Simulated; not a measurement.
BAs (rock salt, Fm-3m) under volume change, the unnamed program at the PBEsol level (PAW), scaled uniformly.

```tsv
V (Å³/atom)	E − E(relaxed) (meV/atom)	P (GPa)
10.862	?	?
11.220	21.1	9.97
11.578	?	?
11.936	0.0	0.00
12.294	4.5	-3.94
12.653	17.3	-7.37
13.011	37.1	-10.30
```

### Question
Complete the blanks.

### Answer

- 11.578, E − E(relaxed) (meV/atom): 5.0
- 11.578, P (GPa): 4.59
- 10.862, E − E(relaxed) (meV/atom): 50.3
- 10.862, P (GPa): 16.32

### Question
What does a third-order Birch–Murnaghan fit give for V₀, B₀ and B′?

### Answer
V₀ = 11.94 Å³/atom, B₀ = 142 GPa, B′ = 4.1.

The start of the workflow was typed in or built on a structure type; neither database checked (COD, Materials Project) lists it. It is not the phase usual at ambient conditions (space group No. 216). Symmetry was held in the PBEsol relaxation. At this level the phase is dynamically unstable (imaginary phonons). Its formation energy is positive at this level, so the cell may be metastable or incomplete.

Potentials: the earlier of the program's two PAW sets. The files were generated under PBE; for other functionals the program regenerates the frozen cores, and for LDA and PBEsol the local potential too.
